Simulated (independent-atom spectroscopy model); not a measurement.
X-ray reflectivity of HfO₂ / Si

Model calculation of the specular X-ray reflectivity by Parratt recursion with Névot-Croce roughness and Henke factors; no beam divergence or background; θ is the grazing angle of incidence, not 2θ. Photon energy 8047.8 eV; layers from the top.

```tsv
layer	density (g/cm³)	thickness (nm)	roughness of its top (nm)
HfO₂	9.29	8.07	0.49
Si	2.33	substrate	0.95
```

(θ (°), log₁₀ R): (0.100, -0.02), (0.150, -0.03), (0.200, -0.04), (0.250, -0.09), (0.300, -0.16), (0.350, -0.26), (0.400, -0.42), (0.450, -0.64), (0.500, -0.95), (0.550, -1.36), (0.600, -1.89), (0.650, -2.52), (0.700, -2.65), (0.750, -2.43), (0.800, -2.33), (0.850, -2.34), (0.900, -2.43), (0.950, -2.58), (1.000, -2.80), (1.050, -3.08), (1.100, -3.37), (1.150, -3.58), (1.200, -3.62), (1.250, -3.58), (1.300, -3.56), (1.350, -3.57), (1.400, -3.64), (1.450, -3.75), (1.500, -3.88), (1.550, -4.04), (1.600, -4.20), (1.650, -4.33), (1.700, -4.42), (1.750, -4.48), (1.800, -4.52), (1.850, -4.57), (1.900, -4.64), (1.950, -4.72), (2.000, -4.82), (2.050, -4.92)

The reflectivity stays below one half from 0.4° on. Away from its ends the grid shows 2 minima deeper than 0.02 in log₁₀ R, and log₁₀ R is -4.9 at 2.05°.
